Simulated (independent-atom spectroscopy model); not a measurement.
Model calculation of the angle-resolved photoelectron peak ratio of a uniform film on a substrate, with effective attenuation lengths from TPP-2M inelastic mean free paths (nominal band gaps) corrected for elastic scattering by the single-scattering albedo, Dirac-Hartree-Slater cross sections, magic-angle geometry in the dipole approximation. Angles are from the surface normal. Film ZnO (5.09 g/cm³) on Si (2.33 g/cm³), photon energy 9251.7 eV, peaks Zn 2s (film) and Si 1s (substrate).

Attenuation lengths: 10.6 nm for the film peak in the film, 9.82 nm for the substrate peak in the film and 12.1 nm in the substrate.

Q: The model is R = R∞·[1 − exp(−d/(L_f cos θ))]/exp(−d/(L_s cos θ)), with L_f and L_s the lengths of the film and substrate peaks in the film, and R∞ = 0.7160 the ratio of the two bulk signals. How thick is the film?

| emission angle (°) | film/substrate ratio |
| --- | --- |
| 0 | 0.484 |
| 10 | 0.494 |
| 20 | 0.526 |
| 30 | 0.587 |
| 40 | 0.696 |
| 45 | 0.780 |
| 50 | 0.898 |
| 55 | 1.07 |

A: d = 5.3 nm. At normal emission 1 − exp(−d/L_f) = 0.394 and exp(−d/L_s) = 0.583, which gives R ≈ 0.484.
